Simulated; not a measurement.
## antiNiAs-structured ThS

The computed numbers are results of PBEsol, scalar-relativistic (no spin polarisation) in a plane-wave PAW code at 420 eV, Γ-centred 10×10×4 mesh, 0.05 eV Gaussian smearing; PAW files: the program's generated set soft_2.

```
Th S
1.0
     3.84203    0.00000    0.00000
    -1.92101    3.32729    0.00000
     0.00000    0.00000    7.15156
Th S
2 2
Direct
  0.33333 0.66667 0.25000
  0.66667 0.33333 0.75000
  0.00000 0.00000 0.00000
  0.00000 0.00000 0.50000
```

The start was a prototype's sites filled with these elements. The Crystallography Open Database lists the compound in space group Fm-3m (rock salt), so this is a trial structure.

Cell and atoms are those of this level's equilibrium.

The cell has space group P6_3/mmc (read at 0.01 Å). In it the stress is 0.02, 0.02, 0.02, 0.00, 0.00, 0.00 GPa and the largest force component 0.000 eV/Å. Each change below starts from this cell, without further relaxation. Stress is in GPa, positive in compression, in the order xx, yy, zz, yz, xz, xy; energies are counted from the cell above and are free energies with the smearing's entropy, which match forces and stress in a metal.

Q: What happens when atom 4 (S) is moved by 0.20 Å along z?

A: The energy changes by 206.8 meV per cell, and the force on it along the shift is -2.068 eV/Å (−F/u = 10.34 eV/Å²). Stress: 1.26, 1.26, 0.87, 0.00, 0.00, 0.00.
```tsv
atom	Fx (eV/Å)	Fy	Fz
Th1	0.000	0.000	0.759
Th2	0.000	0.000	1.158
S3	0.000	0.000	0.152
S4	0.000	0.000	-2.068
```
In a harmonic crystal the energy would rise by −½F·u = ½ × 10.34 × 0.20² eV = 206.8 meV, which matches.

Q: What stress follows from an engineering strain of 1 % in zz, atoms carried along?

A: -0.92, -0.92, -1.80, 0.00, 0.00, 0.00 GPa; the energy changes by 5.1 meV per cell.
The change of the stress over the strain gives a clamped-atom stiffness of about 182 GPa for this component, a secant value that lies under the elastic constant in tension and over it in compression, by several per cent for each per cent of strain.
In a harmonic crystal the energy would rise by V(½Cε² − σ₀ε), with σ₀ the stress of the unstrained cell, = 5.1 meV, which matches.

No spin–orbit coupling, a notable omission for heavy elements.

Time and hardware: 3 timed runs behind this (PBEsol single point; inputs of 4 atoms) took 1.6 to 8 s of wall time each, on 4 threads of Arm Neoverse V2. Launch command: `dft run input.yaml --threads 4 --pin off --max-ram 4096MiB --backend cpu --events-out ev --progress --plain --runs-dir out`. The hosts were shared, so the times are rough. The program was a development build.
